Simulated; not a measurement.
## K2GeP2, settings compared

Run with:

```bash
dft run input.yaml --threads 1 --pin off --max-ram 2560MiB --backend cpu --events-out ev --progress --plain --runs-dir out
```

Input:

```yaml
crystal:
  lattice:
    - [6.54765, 0.0, 0.0]
    - [3.273825, -6.948859, 0.0]
    - [0.0, 0.0, -5.747269]
  atoms:
    - { symbol: K, position: [0.78674, 0.42652, 0.75] }
    - { symbol: K, position: [0.21326, 0.57348, 0.25] }
    - { symbol: K, position: [0.41364, 0.17272, 0.75] }
    - { symbol: K, position: [0.58636, 0.82728, 0.25] }
    - { symbol: Ge, position: [0.0, 0.0, 0.0] }
    - { symbol: Ge, position: [0.0, 0.0, 0.5] }
    - { symbol: P, position: [0.27219, 0.79576, 0.75] }
    - { symbol: P, position: [0.72781, 0.20424, 0.25] }
    - { symbol: P, position: [0.06795, 0.20424, 0.25] }
    - { symbol: P, position: [0.93205, 0.79576, 0.75] }
  symmetry: { tolerance: 0.0003 }
kpoints:
  mp_grid: { grid: [3, 3, 3], shift: [0, 0, 0] }
magnetization:
  spin_polarized: false
scf:
  occupations: { method: fermi_dirac }
hamiltonian:
  pseudopotentials: { kind: paw }
  xc: pbe
basis:
  ecutwfc: 420
output:
  forces: true
  stress: true
  eigenvalues: true
```

Origin of the cell: a known structure type with other elements, at an estimated volume, so it need not be a known compound.

The smearing width isn't typed, so it takes its default of 0.1 eV.

Output of this run (shortened):

```
Pseudopotentials: kind: paw
Pseudopotential: K, paw, valence charge 9, recommended cutoff 420 eV (normal), K.paw
Pseudopotential: Ge, paw, valence charge 14, recommended cutoff 420 eV (normal), Ge.paw
Pseudopotential: P, paw, valence charge 5, recommended cutoff 420 eV (normal), P.paw
Functional definition: PBE
  exchange = pbe_x(kappa = kappa, mu = beta*pi^2/3)
  correlation = pbe_c(beta = beta)
Crystal: 10 atoms, lattice volume = 261.493 Å³
Basis set: ecut = 420 eV, 5123 PW (Γ), exchange–correlation on 90×108×80 points (8 copies of the dense FFT grid, shifted against one another)
Bands: 52, of which v1, the nominal top of the filled ones, is band 42 counted from 1 (41 counted from 0)
Symmetry: 8 space group operations
Space group: Cmcm (ITA 63), of the structure as read, at distance tolerance 1.9e-3 Å
[… 7 lines left out …]
Initial density: superposition of atomic densities (neutral atoms: chi_scale 0, normalization atom), corrected by the library's trained network
Functional: x = pbe(κ = 0.804, μ = 0.219515), c = pbe(β = 0.066725)
SCF iter   1: F=—  HF=-17763.062510 eV  Δρ=5.01e-3  dr2=1.40e-1
SCF iter   2: F=—  HF=-17763.037761 eV  Δρ=2.42e-3  dr2=2.01e-2  defer=3
SCF iter   3: F=—  HF=-17763.034968 eV  Δρ=1.22e-3  dr2=1.10e-2  defer=3
SCF iter   4: F=—  HF=-17763.032757 eV  Δρ=3.48e-4  dr2=9.32e-4  defer=3
SCF iter   5: F=—  HF=-17763.032568 eV  Δρ=1.35e-4  dr2=5.75e-5  defer=3
SCF iter   6: F=—  HF=-17763.032516 eV  Δρ=3.48e-5  dr2=1.05e-5  defer=3
SCF iter   7: F=—  HF=-17763.032513 eV  Δρ=1.03e-5  dr2=2.23e-7  defer=3
SCF iter   8: F=-17763.032514 eV  HF=-17763.032514 eV  Δρ=2.86e-6  dr2=2.62e-8
SCF 1 converged in 8 iterations: F = -17763.032514 eV  dr2 = 2.62e-8
SCF converged after 8 iterations
Free energy (F): -17763.032514 eV
Harris-Foulkes:  -17763.032514 eV  (|F-HF|=2.56e-9)
Internal energy: -17762.912731 eV  (E = F + TS)
E sigma→0 (E₀):  -17762.972622 eV
Entropy (-TS):   -0.119783 eV (-11.978 meV/atom)
Fermi energy:    6.689921 eV
--- Per-component energies (eV) ---
  E_band       = -727.075770
  E_kinetic    = 1535.137354
  E_local      = -9266.495029  (includes V_loc(G=0)·N_el)
  E_nonlocal   = 1026.370401
  E_hartree    = 3893.654694
  E_xc         = -943.708037
  E_vxc        = -1039.636958  (∫ρ·V_xc dr)
  E_paw        = -9444.062093  (= ΣΔE_a)
  E_vpaw       = -769.772537  (= ΣTr[D̂ρ^β])
  E_aug_tail   = 0.000580  (compensation charges beyond the density's cutoff)
  E_ewald      = -4563.810599
  E_smearing   = -0.119783  (= −TS)
  Σ components = -17763.032514   (vs F -17763.032514, Δ=0.00e0)
--- Forces (eV/Å), atoms counted from 1 ---
  atom   1  K      0.000000    -0.473864     0.000000
  atom   2  K      0.000000     0.473864     0.000000
  atom   3  K      0.000000    -0.043618     0.000000
[… 2 lines left out …]
  atom   6  Ge     0.000000     0.000000     0.000000
  atom   7  P      2.192764     2.403208     0.000000
  atom   8  P     -2.192764    -2.403208     0.000000
  atom   9  P      2.192764    -2.403208     0.000000
  atom  10  P     -2.192764     2.403208     0.000000
  max |Σ_I F_I| component: 8.88e-16 eV/Å
--- Stress (GPa, compression-positive) ---
        5.058144       0.000000       0.000000
        0.000000      10.685858       0.000000
        0.000000       0.000000       8.307993
  P = ⅓ Tr σ = 8.0173 GPa (80.173 kbar)
```

The same input was run again with these changes:

1. `scf.mixing.algorithm` default → broyden; `scf.mixing.beta` default → 0.05; `scf.algorithm` default → density_mixing; `basis.ecutwfc` 420 → "51.4 Ry"
2. `basis.ecutwfc` 420 → "18.4 Ry"; `kpoints.mp_grid.shift` [0, 0, 0] → [0.5, 0.5, 0.5]
3. `basis.ecutwfc` 420 → "18.4 Ry"
4. `basis.ecutrho_ratio` default → 1; `scf.max_iter` default → 75

```json
{"run": "base", "end": "converged", "SCF iterations": "8", "P (GPa)": "8.02", "max force component (eV/Å)": "2.403", "gap on mesh (eV)": "none", "moment (μB)": "–", "ΔE(σ→0) (meV/atom)": "0"}
{"run": "1", "end": "converged", "SCF iterations": "14", "P (GPa)": "8.02", "max force component (eV/Å)": "2.403", "gap on mesh (eV)": "none", "moment (μB)": "–", "ΔE(σ→0) (meV/atom)": "-0.54"}
{"run": "2", "end": "converged", "SCF iterations": "8", "P (GPa)": "8.06", "max force component (eV/Å)": "2.057", "gap on mesh (eV)": "–", "moment (μB)": "–", "ΔE(σ→0) (meV/atom)": "361.04"}
{"run": "3", "end": "converged", "SCF iterations": "9", "P (GPa)": "8.04", "max force component (eV/Å)": "2.412", "gap on mesh (eV)": "none", "moment (μB)": "–", "ΔE(σ→0) (meV/atom)": "357.43"}
{"run": "4", "end": "converged", "SCF iterations": "10", "P (GPa)": "20.08", "max force component (eV/Å)": "2.389", "gap on mesh (eV)": "none", "moment (μB)": "–", "ΔE(σ→0) (meV/atom)": "-580.31"}
```

Energies are compared only where functional, datasets, charge and starting cell are the same.

Not properties of the system: run 2 (too coarse or loose: `basis.ecutwfc` = "18.4 Ry"), run 3 (too coarse or loose: `basis.ecutwfc` = "18.4 Ry"), run 4 (a density cutoff below four times the waves').

Caveats of the base run: the k mesh is coarse if the cell is a metal.

Run 2: the cutoff lies below the datasets' advice; the k mesh keeps only part of the crystal's symmetry.
Run 3: the cutoff lies below the datasets' advice.

The base run took 13 s on 1 thread of Arm Neoverse N1 (shared host), peak memory 0.49 GiB, from the program's own first density.
